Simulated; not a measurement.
Relaxed-ion elastic tensor of YCuO2 in space group R-3m (No. 166; Y on 3b, Cu on 3a, O on 6c) in GPa (Voigt order), DFT-r²SCAN with PAW potentials; density 5.00 g/cm³, 15.31 Å³ per atom.

```
 192  68.2  93.4  -2.1   0.0   0.0
68.2   192  93.4   2.1   0.0   0.0
93.4  93.4   288   0.0   0.0   0.0
-2.1   2.1   0.0  14.6   0.0   0.0
 0.0   0.0   0.0   0.0  14.6  -2.1
 0.0   0.0   0.0   0.0  -2.1  61.7
```

### Question
Is the crystal mechanically stable?

### Answer
Yes: the smallest eigenvalue of C is 14.5 GPa.

### Question
Work out the Voigt, Reuss and Hill averages.

### Answer
K_V = 131, K_R = 124, K_H = 128; G_V = 45.9, G_R = 27.2, G_H = 36.6 GPa.

### Question
Give Young's modulus, Poisson's ratio, Pugh's ratio and the universal anisotropy index.

### Answer
E = 9KG/(3K + G) = 100 GPa; ν = 0.37; K/G = 3.49 (ductile by the Pugh limit of 1.75); A_U = 5G_V/G_R + K_V/K_R − 6 = 3.50.

### Question
Estimate the sound speeds and the Debye temperature.

### Answer
v_l = √((K + 4G/3)/ρ) = 5940 m/s, v_t = √(G/ρ) = 2700 m/s, mean 3050 m/s; Θ = (h/k)(3n/4πV)^(1/3) v_m = 365 K.

### Question
Solve the Christoffel equation for the three sound speeds along x, y, z.

### Answer
Eigenvalues of C_ijkl n_j n_l equal ρv². In km/s, slowest first: x 1.70, 3.52, 6.19; y 1.71, 3.51, 6.19; z 1.71, 1.71, 7.59.

### Question
How much does each axis shrink under pressure?

### Answer
Linear compressibilities β_i = Σ_j S_ij (j = 1 to 3): x 3.4, y 3.4, z 1.3 per TPa.

The first step of the workflow began from a Materials Project structure, measured or hypothetical; the Crystallography Open Database copy checked does not list it. Its standing as an ambient phase is unchecked. The cell was relaxed with r²SCAN under the symmetry of its start; its stability against distortions is not shown here. The run is not spin-polarised. No Hubbard U is applied.

Potentials: the later of the program's two PAW sets.
